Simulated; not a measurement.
## TiMo3: stable or not

It was relaxed at this level from a Materials Project cell.

These are results of an electronic-structure code, DFT PBE, scalar-relativistic, plane waves, PAW, not measurements. Plane waves to 420 eV, an 18×18×18 mesh through Γ for the 4-atom cell and 0.10 eV Gaussian smearing; no spin polarisation.

```cif
data_structure
_symmetry_space_group_name_H-M 'Immm'
_symmetry_Int_Tables_number 71
_cell_length_a 3.1681
_cell_length_b 4.4392
_cell_length_c 8.9702
_cell_angle_alpha 90.000
_cell_angle_beta 90.000
_cell_angle_gamma 90.000
_cell_volume 126.15
loop_
_atom_site_label
_atom_site_type_symbol
_atom_site_symmetry_multiplicity
_atom_site_Wyckoff_symbol
_atom_site_fract_x
_atom_site_fract_y
_atom_site_fract_z
_atom_site_occupancy
Ti1 Ti 2 d 0.00000 0.50000 0.00000 1
Mo1 Mo 4 i 0.00000 0.00000 0.75627 1
Mo2 Mo 2 b 0.50000 0.00000 0.00000 1
```

The zero of energy is the elements' standard structures at the same level; no fitted shifts are applied.

Problem. These tests were run: energy against the elements; phonons at Γ. What do they show?

Solution.

```csv
test,result
energy against the elements,−0.14 eV/atom
phonons at Γ,lowest optical mode 179 cm⁻¹
```

It fails none of these tests. Competing phases weren't compared here. Phonons away from Γ weren't computed.

The run for the phonons used an 18×18×18 k mesh and Fermi–Dirac smearing of 0.15 eV.

Wall-clock times, where recorded: PBE single point (2 runs, 4 atoms), 2.5 to 6 s each; PBE cell relaxation (4 atoms), 2.8 min; PBE phonon run, 11 min. They ran on 4 threads of Arm Neoverse V1. Launch command: `dft run input.yaml --threads 4 --pin off --max-ram 8192MiB --backend cpu --events-out ev --progress --plain --runs-dir out`. This isn't a like-for-like benchmark. The hosts were shared, and the program was a development build.
